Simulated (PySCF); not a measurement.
HCl2Si⁺ cation (SMILES Cl[SiH+]Cl, charge +1, singlet): values from several kinds of calculation

```tsv
quantity	value	level	conditions
highest occupied level	-14.54 eV	PBE/def2-TZVPD, PySCF	[1]
highest occupied level	-15.96 eV	PBE0/def2-TZVPD, PySCF	[2]
highest occupied level	-14.89 eV	r2SCAN/def2-TZVPD, PySCF	[1]
mean static polarisability	46.1 bohr³	PBE/def2-TZVPD, PySCF	[1]
mean static polarisability	44.4 bohr³	PBE0/def2-TZVPD, PySCF	[2]
mean static polarisability	44.8 bohr³	r2SCAN/def2-TZVPD, PySCF	[1]
orbital gap	4.78 eV	PBE/def2-TZVPD, PySCF	[1]
orbital gap	7.07 eV	PBE0/def2-TZVPD, PySCF	[2]
orbital gap	5.35 eV	r2SCAN/def2-TZVPD, PySCF	[1]
```

[1] gas phase, geometry TPSSh-D3(BJ)/def2-TZVP. [2] gas phase, geometry PBE0-D3(BJ)/def2-TZVP.

Read each number with its level of theory.
